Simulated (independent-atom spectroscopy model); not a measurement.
Simulated ion backscattering from a thin film (Rutherford cross sections with L'Ecuyer screening, mean atomic weights, no energy loss or resonances); ideal resolution, and atoms about as light as the ion give no peak. Conditions: 2 MeV ⁴He ions, scattering angle 165°.

Task: Which composition gives this spectrum?

```tsv
energy (keV)	relative intensity
150	0.79
732	43.3
1408	83.1
1468	100.0
```

In this model the signal per atom, relative to the largest, is 0.00787 for the peak at 150, 0.108 for the peak at 732, 0.831 for the peak at 1408, 1.00 for the peak at 1468.

A. Li₂Sc₂VO₆
B. Li₂Sc₂VO₅
C. Li₂Sc₂VO₄
D. LiScVO₄

Result: D. Assignments: 150 Li, 732 O, 1408 Sc, 1468 V. Intensity over signal per atom gives Li 0.79/0.00787 ≈ 100, O 43.3/0.108 ≈ 400, Sc 83.1/0.831 ≈ 100, V 100.0/1.00 ≈ 100, in the ratio 1 : 4 : 1 : 1.
